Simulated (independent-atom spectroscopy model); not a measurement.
Angle-resolved photoemission from 0.84 nm InSb on Si

Model calculation of the angle-resolved photoelectron peak ratio of a uniform film on a substrate, with effective attenuation lengths from TPP-2M inelastic mean free paths (nominal band gaps) corrected for elastic scattering by the single-scattering albedo, Dirac-Hartree-Slater cross sections, magic-angle geometry in the dipole approximation. Angles are from the surface normal. Film InSb (5.31 g/cm³) on Si (2.33 g/cm³), photon energy 9251.7 eV, peaks Sb 2p3/2 (film) and Si 1s (substrate).

Attenuation lengths: 8.61 nm for the film peak in the film, 12.0 nm for the substrate peak in the film and 12.1 nm in the substrate.

The ratio is R = R∞·[1 − exp(−d/(L_f cos θ))]/exp(−d/(L_s cos θ)), with L_f and L_s the first two lengths and R∞ = 1.387 the ratio of the bulk signals, which holds the third.

| emission angle (°) | film/substrate ratio |
| --- | --- |
| 0 | 0.138 |
| 10 | 0.140 |
| 20 | 0.147 |
| 30 | 0.160 |
| 40 | 0.182 |
| 45 | 0.197 |
| 50 | 0.218 |
| 55 | 0.245 |
